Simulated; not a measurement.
C (diamond), relaxed and computed with several functionals (plane waves, PAW). Much of their spread follows the volume that each gives.

```json
[
 {"functional": "r²SCAN+D4", "V (Å³/atom)": "5.61", "B₀ by P(V) fit (GPa)": "?"},
 {"functional": "PBE+D3(BJ)", "V (Å³/atom)": "5.62", "B₀ by P(V) fit (GPa)": "441"},
 {"functional": "r²SCAN", "V (Å³/atom)": "5.64", "B₀ by P(V) fit (GPa)": "450"},
 {"functional": "LDA", "V (Å³/atom)": "5.51", "B₀ by P(V) fit (GPa)": "467"},
 {"functional": "PBE", "V (Å³/atom)": "5.69", "B₀ by P(V) fit (GPa)": "432"}
]
```

Problem. Fit a straight line to ln B₀ against ln V and predict the withheld value.

Solution. Least squares on the 4 shown rows: ln B₀ = -2.28 × ln V + (10.037), with a scatter of 1 %. For r²SCAN+D4 this gives 448. The run itself gave 455, above the line by somewhat more than the scatter: volume alone doesn't settle B₀, and the functional matters too.

All cells were relaxed under the symmetry of their starts (and spin orders); stability against distortions was not tested throughout.

Potentials: the later of the program's two PAW sets.

The program is a plane-wave DFT code.
